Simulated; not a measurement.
Computed with an electronic-structure code, DFT PBE, scalar-relativistic, plane waves, PAW. Settings: cutoff 420 eV, Γ-centred meshes spaced at most about 0.3 Å⁻¹, and about 0.25 Å⁻¹ or finer for metals (2π included), Gaussian smearing. Spin is collinear.

All energies are static (0 K, no zero-point motion).

Compare these two cells of EuAlIr, each relaxed at this level.

A. (parallel moments up to 6.8 μB, with smaller opposite ones on Ir)

```cif
data_structure
_symmetry_space_group_name_H-M 'P4/mmm'
_symmetry_Int_Tables_number 123
_cell_length_a 4.2714
_cell_length_b 4.2714
_cell_length_c 4.5579
_cell_angle_alpha 90.000
_cell_angle_beta 90.000
_cell_angle_gamma 90.000
_cell_volume 83.16
loop_
_atom_site_label
_atom_site_type_symbol
_atom_site_symmetry_multiplicity
_atom_site_Wyckoff_symbol
_atom_site_fract_x
_atom_site_fract_y
_atom_site_fract_z
_atom_site_occupancy
Eu1 Eu 1 c 0.50000 0.50000 0.00000 1
Al1 Al 1 a 0.00000 0.00000 0.00000 1
Ir1 Ir 1 b 0.00000 0.00000 0.50000 1
```

B. (parallel moments up to 6.7 μB)

```cif
data_structure
_symmetry_space_group_name_H-M 'P-6m2'
_symmetry_Int_Tables_number 187
_cell_length_a 4.2539
_cell_length_b 4.2539
_cell_length_c 4.2807
_cell_angle_alpha 90.000
_cell_angle_beta 90.000
_cell_angle_gamma 120.000
_cell_volume 67.08
loop_
_atom_site_label
_atom_site_type_symbol
_atom_site_symmetry_multiplicity
_atom_site_Wyckoff_symbol
_atom_site_fract_x
_atom_site_fract_y
_atom_site_fract_z
_atom_site_occupancy
Eu1 Eu 1 f 0.66667 0.33333 0.50000 1
Al1 Al 1 c 0.33333 0.66667 0.00000 1
Ir1 Ir 1 a 0.00000 0.00000 0.00000 1
```

Question: Which would you expect to be lower, and how large is the difference?

Answer: B is lower, by 1.02 eV/atom. A has space group P4/mmm (No. 123), 27.7 Å³/atom and no gap on its mesh; B has space group P-6m2 (No. 187), 22.4 Å³/atom and no gap. Counting all near atoms (those within 1.25 times the shortest distance at each site), A has Eu 4, Al 2, Ir 2 and B has Eu 12, Al 3, Ir 3. The denser one is the lower, and pressure would at first widen the difference. In A, around Eu lie 4 Al at 3.02 Å, 8 Ir at 3.78 Å and 4 Eu at 4.27 Å; Al has 2 Ir at 2.28 Å and 4 Eu at 3.02 Å; Ir has 2 Al at 2.28 Å. In B, Eu is surrounded by 6 Al at 3.26 Å, 6 Ir at 3.26 Å and 8 Eu at 4.25–4.28 Å; around Al lie 3 Ir at 2.46 Å and 6 Eu at 3.26 Å; Ir has 3 Al at 2.46 Å and 6 Eu at 3.26 Å. Both come from invented guesses.

These runs have no spin–orbit coupling, which can matter for Ir. The 4f shell of Eu is treated without a Hubbard U, which places its levels poorly. The magnetic state reached may not be the lowest. Cells relaxed within their symmetry can be saddle points. Some structure types and database cells were kept out of the candidates from the start, so a known form may be missing.
